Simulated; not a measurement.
Li3Cu3P2O8: 17O NMR of the central transition

Cell: a computed structure from the Materials Project (it need not be an observed phase), taken as it stands.

```
Li Cu P O
1.0
     5.09890    0.00000    0.00000
    -0.01534    5.48883    0.00000
    -0.00990   -0.03927    6.15991
Li Cu P O
3 3 2 8
Cartesian
  2.5226 0.8463 0.0033
  5.0510 1.7697 4.6423
  5.0430 4.6287 3.0787
  2.5555 3.5819 4.5689
  2.5272 3.6007 1.5964
  5.0567 1.8415 1.4943
  5.0712 4.5360 6.1328
  2.5214 0.9223 3.1111
  4.4891 0.4886 6.0789
  1.5287 4.6145 6.1531
  4.6198 3.7210 4.8782
  1.9468 1.6404 4.3752
  4.0800 0.8927 3.1583
  1.9090 4.9725 3.0887
  2.0602 1.6364 1.7927
  4.6011 3.8642 1.2862
```

Atom numbers follow the list; atoms alike are taken as one site, whose name carries the number of the first.

Computed with an electronic-structure code: DFT, r2SCAN, plane waves and PAW (field gradients read without the response of the frozen cores, which leaves them typically 4 to 6 % off), scalar-relativistic, 500 eV cutoff, Γ-centred 5×5×4 k-points, Fermi–Dirac smearing 0.02 eV.

17O has I = 5/2 and Q = -25.58 mb (Pyykkö 2018); at 9.4 T its Larmor frequency is ν₀ = 54.3 MHz. Only the quadrupole interaction is simulated: positions count from each site's isotropic chemical shift, and shift anisotropy, dipolar and J coupling are left out.

(1) Simulate the second-order pattern (static powder, Gaussian broadening 0.8 kHz) of site O13 (1 P at 1.56 Å, 2 Li at 1.98–2.01 Å, 1 Cu at 2.15 Å).

Results:

(1) The calculation gives C_Q = -6.02 MHz and η = 0.21, so ν_Q = 0.902 MHz and the centre of gravity lies at -74.8 ppm (-4.06 kHz).

(offset (kHz), height): (-17.82, 0), (-17.10, 1), (-16.38, 16), (-15.66, 45), (-14.94, 52), (-14.22, 55), (-13.50, 58), (-12.78, 63), (-12.06, 69), (-11.34, 81), (-10.62, 100), (-9.90, 89), (-9.18, 72), (-8.47, 65), (-7.75, 60), (-7.03, 57), (-6.31, 54), (-5.59, 53), (-4.87, 51), (-4.15, 50), (-3.43, 49), (-2.71, 49), (-1.99, 49), (-1.27, 49), (-0.55, 49), (0.16, 43), (0.88, 39), (1.60, 40), (2.32, 42), (3.04, 45), (3.76, 49), (4.48, 54), (5.20, 63), (5.92, 86), (6.64, 96), (7.36, 66), (8.08, 48), (8.80, 16), (9.51, 1), (10.23, 0)

At O13 V_zz points along its shortest bond, to P (within 6°).

At this cell the principal stresses reach 5 GPa in size with r2SCAN, which can matter for small gradients. The largest force is 0.6 eV/Å, so the atoms aren't at the calculated equilibrium and relaxing them would move these values.

Time and hardware: the run behind this (16 atoms in its input) needed 2.5 min of wall time on one thread of Intel Xeon 6975P-C (Granite Rapids), with a peak memory of 1.1 GiB. Command: `dft run input.yaml --threads 1 --pin off --max-ram 3072MiB --backend cpu --events-out ev --progress --plain --runs-dir out`. The host was shared, and the program was a development build.
